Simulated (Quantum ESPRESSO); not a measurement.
ScF₃, space group R32 (No. 155):

```
ScF3
1.0
    2.85684     1.64940     2.33115
   -2.85684     1.64940     2.33115
    0.00000    -3.29879     2.33115
Sc F
1 3
Direct
  0.00000   0.00000   0.00000
  0.50000   0.00893   0.99107
  0.99107   0.50000   0.00893
  0.00893   0.99107   0.50000
```
The cell was made here from a computed Materials Project entry: F2 and its equivalents moved by 0.04 Å along (-0.50, 0.87, 0.00), space group kept. The parent is ScF3 in R32; whether this form has been observed was not checked. Stability against distortions was not tested. The run has no spin polarisation.

```json
[
 {"site": "Sc", "Wyckoff letter": "a", "site symmetry": "32"},
 {"site": "F", "Wyckoff letter": "e", "site symmetry": "2"}
]
```

Cores are frozen. Against all-electron runs on small test molecules, this scheme's |Vzz| missed by −6 to +4 % (−29 % in KF) on F.

Problem. Where does symmetry force the field gradient to vanish or to be axial, and what does a PBE PAW density (pw.x of a modified build of Quantum ESPRESSO, JTH datasets) with the all-electron reconstruction of Petrilli and co-workers give?

Solution. 
```
site                                by symmetry  Vzz (a.u.)   η_Q
----  -----------------------------------------  ----------  ----
Sc    axial, η = 0 (an axis of order 3 or more)  under 0.02     –
F                                     η is free       0.636  0.00
```
